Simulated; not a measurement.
Bulk crystal (YC2) after relaxation:

```
Y C
1.0
    -1.83844    1.83844    3.09703
     1.83844   -1.83844    3.09703
     1.83844    1.83844   -3.09703
Y C
1 2
Direct
  0.00000 0.00000 0.00000
  0.39504 0.39504 0.00000
  0.60496 0.60496 0.00000
```

Miller indices refer to the conventional cell of I4/mmm (No. 139), a = 3.677 Å, b = 3.677 Å, c = 6.194 Å, α = 90.00°, β = 90.00°, γ = 90.00°.

The (112) slab of 18 planes, 10.8 Å thick with 15 Å of vacuum as cut; outer planes C (top) and C (bottom).

The calculation used DFT PBE, scalar-relativistic, plane waves, PAW. Settings: cutoff 420 eV, Γ-centred mesh 9×7×1 on the computed 18-atom cell, Gaussian smearing of 0.10 eV; no spin polarisation. A dipole correction removes the field between periodic images along c.

The work function read from the bulk's Fermi level differs by 0.50 eV, so the slab's middle doesn't match the bulk reference (too thin, or relaxed to another structure or magnetic state). The slab's middle planes relax by over 3 % too, so it holds no bulk-like region.

Results for the relaxed slab:

- Surface energy (mean of both faces): 1.38 J/m²
- Work function: 3.32 eV

Relaxation lowers the energy by 0.184 J/m² a face; the largest move is 0.218 Å.

| plane (bottom to top) | atoms | spacing to next, bulk (Å) | relaxed (Å) | change (%) |
| --- | --- | --- | --- | --- |
| 1 | C | 0.418 | 0.632 | +51.1 |
| 2 | Y | 0.418 | 0.229 | -45.3 |
| 3 | C | 1.155 | 1.098 | -5.0 |
| 4 | C | 0.418 | 0.449 | +7.3 |
| 5 | Y | 0.418 | 0.430 | +2.8 |
| 6 | C | 1.155 | 1.171 | +1.3 |
| 7 | C | 0.418 | 0.329 | -21.2 |
| 8 | Y | 0.418 | 0.477 | +14.2 |
| 9 | C | 1.155 | 1.167 | +1.0 |
| 10 | C | 0.418 | 0.477 | +14.2 |
| 11 | Y | 0.418 | 0.329 | -21.2 |
| 12 | C | 1.155 | 1.171 | +1.3 |
| 13 | C | 0.418 | 0.430 | +2.8 |
| 14 | Y | 0.418 | 0.449 | +7.3 |
| 15 | C | 1.155 | 1.098 | -5.0 |
| 16 | C | 0.418 | 0.229 | -45.3 |
| 17 | Y | 0.418 | 0.632 | +51.1 |
| 18 | C |  |  |  |

Wall-clock times, where recorded: PBE single point (2 runs, 3 to 18 atoms), 4.3 to 25 s each on 2 threads (processor not recorded); PBE cell relaxation (3 atoms), 28 s on one thread of Intel Xeon 6975P-C (Granite Rapids); PBE relaxation (18 atoms), 3.4 min on 2 threads (processor not recorded). This isn't a like-for-like benchmark. Some hosts were shared with other jobs. The program was a development build.
